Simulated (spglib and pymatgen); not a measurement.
```cif
data_S18Zn18
_chemical_formula_sum 'Zn18 S18'
_space_group_name_H-M_alt 'P3m1'
_space_group_IT_number 156
_space_group_name_Hall 'P 3 -2"'
_cell_length_a 3.80800
_cell_length_b 3.80800
_cell_length_c 56.04511
_cell_angle_alpha 90.000
_cell_angle_beta 90.000
_cell_angle_gamma 120.000
loop_
_atom_site_label
_atom_site_type_symbol
_atom_site_symmetry_multiplicity
_atom_site_Wyckoff_symbol
_atom_site_fract_x
_atom_site_fract_y
_atom_site_fract_z
_atom_site_occupancy
Zn1 Zn 1 a 0.00000 0.00000 0.16670 1
Zn2 Zn 1 b 0.33333 0.66667 0.22220 1
Zn3 Zn 1 b 0.33333 0.66667 0.72220 1
Zn4 Zn 1 c 0.66667 0.33333 0.27780 1
Zn5 Zn 1 c 0.66667 0.33333 0.77780 1
Zn6 Zn 1 b 0.33333 0.66667 0.55560 1
Zn7 Zn 1 a 0.00000 0.00000 0.66670 1
Zn8 Zn 1 b 0.33333 0.66667 0.05560 1
Zn9 Zn 1 c 0.66667 0.33333 0.61110 1
Zn10 Zn 1 c 0.66667 0.33333 0.11110 1
Zn11 Zn 1 b 0.33333 0.66667 0.44440 1
Zn12 Zn 1 c 0.66667 0.33333 0.38890 1
Zn13 Zn 1 c 0.66667 0.33333 0.94450 1
Zn14 Zn 1 a 0.00000 0.00000 0.33330 1
Zn15 Zn 1 b 0.33333 0.66667 0.83340 1
Zn16 Zn 1 a 0.00000 0.00000 0.00010 1
Zn17 Zn 1 a 0.00000 0.00000 0.88890 1
Zn18 Zn 1 a 0.00000 0.00000 0.50000 1
S1 S 1 c 0.66667 0.33333 0.98610 1
S2 S 1 a 0.00000 0.00000 0.04170 1
S3 S 1 c 0.66667 0.33333 0.15280 1
S4 S 1 b 0.33333 0.66667 0.09720 1
S5 S 1 b 0.33333 0.66667 0.76380 1
S6 S 1 a 0.00000 0.00000 0.54170 1
S7 S 1 a 0.00000 0.00000 0.70830 1
S8 S 1 c 0.66667 0.33333 0.81950 1
S9 S 1 a 0.00000 0.00000 0.37500 1
S10 S 1 c 0.66667 0.33333 0.31940 1
S11 S 1 a 0.00000 0.00000 0.93050 1
S12 S 1 b 0.33333 0.66667 0.59720 1
S13 S 1 c 0.66667 0.33333 0.65280 1
S14 S 1 b 0.33333 0.66667 0.26390 1
S15 S 1 c 0.66667 0.33333 0.43050 1
S16 S 1 a 0.00000 0.00000 0.20830 1
S17 S 1 b 0.33333 0.66667 0.87500 1
S18 S 1 b 0.33333 0.66667 0.48600 1
```

Q: How many optical modes are there at Γ, of which symmetry, and which show in IR and Raman spectra?

A: Point group 3m, 36 atoms in the primitive cell, 108 modes. Γ = 36A1 + 36E. Acoustic: A1 + E. IR active: 35A1 + 35E. Raman active: 35A1 + 35E. Silent: none. (Labels as in phonopy's character tables, standard setting.)

The structure is the DFT-relaxed one (GGA, GGA+U or r2SCAN) of Materials Project entry mp-555773. By spglib and pymatgen, symprec 0.01 Å.
